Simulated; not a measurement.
GaAs:
```
CELL_PARAMETERS angstrom
      0.00000     2.65207     2.65207
      2.65207     0.00000     2.65207
      2.65207     2.65207     0.00000
ATOMIC_POSITIONS crystal
  As 0.00000 0.00000 0.00000
  Ga 0.50000 0.50000 0.50000
```

Relaxed with PBEsol. Special points in fractions of this cell's reciprocal vectors: Γ (0.000, 0.000, 0.000); X (0.500, 0.000, 0.500); U (0.625, 0.250, 0.625); K (0.375, 0.375, 0.750); L (0.500, 0.500, 0.500); W (0.500, 0.250, 0.750).

### Question
List the band energies nearest the Fermi level at these points for plane-wave PAW PBEsol.

### Answer
In eV from the Fermi level; about four levels below and three above (degenerate sets whole), none deeper than 8.9 eV; points with the same levels are listed once.

| k | below | above |
|---|---|---|
| Γ | – | 0.06 0.06 0.06 |
| X | -5.79 -3.57 -2.67 -2.67 | 3.46 10.44 10.44 |
| U | -6.16 -5.17 -1.96 -0.45 | 6.03 7.23 8.68 |
| L | -7.86 | 0.27 0.27 2.71 |
| W | -5.82 -4.60 -4.60 | 2.54 4.19 7.67 7.67 |

Space group Fm-3m (rock salt). The start of the workflow was typed in or built on a structure type; neither database checked (COD, Materials Project) lists it. It is not the phase usual at ambient conditions (space group No. 216). Symmetry was held in the PBEsol relaxation; of distortions, only those at the zone centre were tested. Scalar-relativistic: spin–orbit coupling is off unless named, which matters more the heavier the elements.

Potentials: the earlier of the program's two PAW sets. The files were generated under PBE; for other functionals the program regenerates the frozen cores, and for LDA and PBEsol the local potential too.
